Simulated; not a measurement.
# SmO: a first pass over candidate cells

Level of theory: DFT PBE, scalar-relativistic, plane waves, PAW, and for the lanthanide a 4f-in-core norm-conserving potential. Each cell gets a short relaxation within its symmetry: 690 eV, a coarse mesh through Γ, smearing of 0.2 eV, at most 16 steps to 0.08 eV/Å and 0.8 GPa. No spin polarisation. Energies are free energies per atom, good to about 0.1 eV/atom between metallic cells, end volumes are rough, and groups of ends are read at 0.1 Å.

The candidates are structure types from databases with the species swapped and random cells on Wyckoff sites, with guessed sizes.

| # | made from | sites | V start (Å³/atom) |
| --- | --- | --- | --- |
| 1 | TbZn cell (Pm-3m) | Sm 1a; O 1b | 20.4 |
| 2 | random sites (P6/mmm) | Sm 1a; O 1b | 22.5 |
| 3 | random sites (P4mm) | Sm 1b; O 1a | 19.9 |
| 4 | random sites (Fmmm) | Sm 8i; O 8i | 18.2 |
| 5 | BeTe cell (F-43m) | Sm 4a; O 4c | 19.9 |
| 6 | random sites (Immm) | Sm 2d; O 2a | 21.9 |
| 7 | TaB cell (Cmcm) | Sm 4c; O 4c | 16.8 |
| 8 | random sites (I4_1/amd) | Sm 8d; O 8c | 21.8 |
| 9 | HBr cell (Cmc2_1) | Sm 4a; O 4a | 20.9 |
| 10 | random sites (Fm-3m) | Sm 4b; O 4a | 18.0 |
| 11 | random sites (P-1) | Sm 1a; O 1c | 20.1 |
| 12 | random sites (P4/mmm) | Sm 2g; O 2h | 20.6 |
| 13 | random sites (P2_13) | Sm 4a; O 4a | 20.8 |
| 14 | InNi cell (P6/mmm) | Sm 2d, 1a; O 3f | 14.8 |
| 15 | random sites (P6/mmm) | Sm 4h; O 2e, 1a, 1b | 19.3 |
| 16 | LiPt cell (P-6m2) | Sm 1b; O 1e | 18.3 |
| 17 | ZrP cell (P6_3/mmc) | Sm 4f; O 2d, 2a | 18.6 |
| 18 | random sites (I4/mmm) | Sm 2a; O 2b | 18.5 |
| 19 | ZrTi cell (P-6m2) | Sm 1a; O 1d | 24.2 |
| 20 | random sites (C2/m) | Sm 2a; O 2b | 17.6 |
| 21 | random sites (Cmmm) | Sm 2c; O 2d | 20.5 |
| 22 | random sites (P4mm) | Sm 2c, 1b; O 2c, 1b | 19.0 |
| 23 | ErAs cell (Fm-3m) | Sm 4a; O 4b | 17.8 |
| 24 | InPb cell (R-3m) | Sm 3b; O 3a | 18.9 |
| 25 | random sites (R-3m) | Sm 3a; O 3b | 18.0 |
| 26 | random sites (Pmn2_1) | Sm 2a; O 2a | 20.9 |

Task: What does the screen give?

Result: The lowest end has space group P4/nmm (No. 129) and 23.2 Å³/atom; only candidate 26 reaches it. The lowest start before relaxing, candidate 23, ends close behind. 1 other end lies within 0.1 eV/atom of it, so the top isn't resolved yet.

```csv
#,E start (eV/atom),E end (eV/atom),end group,V end (Å³/atom),finished,same end as
26,3.61,0.00,P4/nmm,23.2,yes,-
23,0.21,0.06,Fm-3m,15.1,yes,-
20,0.96,0.06,Fm-3m,15.1,yes,23
10,0.22,0.06,Fm-3m,15.1,yes,23
25,0.47,0.06,Fm-3m,15.1,yes,23
6,0.70,0.06,Fm-3m,15.1,yes,23
24,2.76,0.08,Fm-3m,15.2,yes,23
18,0.49,0.08,Fm-3m,15.2,yes,23
14,1.37,0.15,P6/mmm,16.7,yes,-
7,1.43,0.16,Cmcm,19.0,stopped early,-
4,5.16,0.16,I4/mmm,18.9,stopped early,-
17,0.36,0.18,P6_3/mmc,15.4,yes,-
5,0.25,0.25,F-43m,19.9,yes,-
13,0.42,0.27,F-43m,20.2,yes,5
16,2.14,0.35,P-6m2,15.6,yes,-
19,2.76,0.35,P-6m2,15.7,yes,16
9,7.91,0.35,P6_3/mmc,15.6,yes,-
12,2.39,0.37,P4/mmm,21.6,yes,-
21,1.45,0.37,P4/mmm,21.2,yes,12
3,1.48,0.39,P4/mmm,22.9,yes,12
22,2.77,0.49,P4mm,24.9,yes,-
11,2.35,0.52,P-1,18.0,stopped early,-
1,1.23,0.65,Pm-3m,14.1,yes,-
8,2.54,1.11,I4_1/amd,21.5,yes,-
2,2.78,1.23,P6/mmm,33.1,yes,-
15,3.13,3.10,P6/mmm,19.4,yes,-
```

Energies count from the lowest end; groups are read at 0.1 Å. Cells stopped early, at the step cap or the time limit, are upper bounds. Ends are matched loosely, so a merged end can be a slightly distorted copy, and ends listed apart can be strained forms of one structure.

Some candidate types were left out of the draw beforehand, so a known form may be missing.

The lanthanide is trivalent by construction, without f bands, f moments or other valences.

Run times: 26 of the runs behind this (inputs of 2 to 8 atoms; 3 unconverged or failed) lasted 3 s to 2.1 min of wall time each (median 31 s), on one thread of Intel Xeon Platinum 8488C (Sapphire Rapids). Launch command: `dft run input.yaml --threads 1 --pin off --max-ram 2816MiB --backend cpu --events-out ev --progress --plain --runs-dir out`. The hosts were shared, and the program was a development build.
